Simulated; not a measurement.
Au:
```xyz
2
Lattice="0.0000 3.0133 3.0133 3.0133 0.0000 3.0133 3.0133 3.0133 0.0000" Properties=species:S:1:pos:R:3 pbc="T T T"
Au     0.0000     0.0000     0.0000
Au     1.5066     1.5066     1.5066
```

Relaxed with PBEsol. Special points in fractions of this cell's reciprocal vectors: Γ (0.000, 0.000, 0.000); X (0.500, 0.000, 0.500); U (0.625, 0.250, 0.625); K (0.375, 0.375, 0.750); L (0.500, 0.500, 0.500); W (0.500, 0.250, 0.750).

Task: List the band energies nearest the Fermi level at these points for DFT-PBEsol with spin–orbit coupling with PAW potentials.

Result: In eV from the Fermi level; about four levels below and three above (degenerate sets whole), none deeper than 8.9 eV; points with the same levels are listed once.

```
k                    below                above
-  -----------------------  -------------------
Γ  -1.09 -1.09 -1.09 -1.09  8.27 8.27 8.98 8.98
X  -1.09 -1.09 -1.09 -1.09  0.38 0.38 0.38 0.38
U  -1.13 -1.13 -0.76 -0.76  0.08 0.08 0.44 0.44
L  -1.04 -1.04 -0.19 -0.19  6.15 6.15 7.48 7.48
W  -1.05 -1.05 -0.69 -0.69  0.33 0.33 0.34 0.34
```

Space group Fd-3m (diamond). The start of the workflow was typed in or built on a structure type; neither database checked (COD, Materials Project) lists it. It is not the phase usual at ambient conditions (space group No. 225). The cell was relaxed with PBEsol under the symmetry of its start. At this level the phase is mechanically unstable.

Potentials: the earlier of the program's two PAW sets. The files were generated under PBE; for other functionals the program regenerates the frozen cores, and for LDA and PBEsol the local potential too.
